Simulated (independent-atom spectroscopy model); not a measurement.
## X-ray reflectivity of ZnO / WO₃ / Si

Calculated: specular X-ray reflectivity by Parratt recursion with Névot-Croce roughness and Henke factors; no beam divergence or background; θ is the grazing angle of incidence, not 2θ. Photon energy 8047.8 eV; layers from the top.

```tsv
layer	density (g/cm³)	thickness (nm)	roughness of its top (nm)
ZnO	5.23	3.12	0.63
WO₃	6.77	6.14	0.13
Si	2.33	substrate	0.45
```

```
θ (°)  log₁₀ R
  0.1    -0.01
 0.15    -0.02
  0.2    -0.03
 0.25    -0.12
  0.3    -0.25
 0.35    -0.45
  0.4    -0.72
 0.45    -1.10
  0.5    -1.61
 0.55    -2.37
  0.6    -3.65
 0.65    -2.86
  0.7    -2.55
 0.75    -2.50
  0.8    -2.60
 0.85    -2.82
  0.9    -3.19
 0.95    -3.86
    1    -6.26
 1.05    -4.03
  1.1    -3.60
 1.15    -3.44
  1.2    -3.42
 1.25    -3.50
  1.3    -3.68
 1.35    -3.97
  1.4    -4.44
 1.45    -5.21
  1.5    -5.12
 1.55    -4.61
  1.6    -4.38
 1.65    -4.30
  1.7    -4.32
 1.75    -4.42
  1.8    -4.61
 1.85    -4.89
  1.9    -5.29
 1.95    -5.86
    2    -6.24
 2.05    -5.96
  2.1    -5.76
 2.15    -5.73
  2.2    -5.82
 2.25    -6.01
  2.3    -6.20
 2.35    -6.21
  2.4    -6.05
 2.45    -5.89
  2.5    -5.80
 2.55    -5.77
  2.6    -5.82
 2.65    -5.93
  2.7    -6.11
 2.75    -6.39
  2.8    -6.80
 2.85    -7.34
  2.9    -7.34
 2.95    -6.94
    3    -6.69
 3.05    -6.55
```

The reflectivity stays below one half from 0.35° on. Away from its ends the grid shows 6 minima deeper than 0.02 in log₁₀ R, and log₁₀ R is -6.5 at 3.05°.
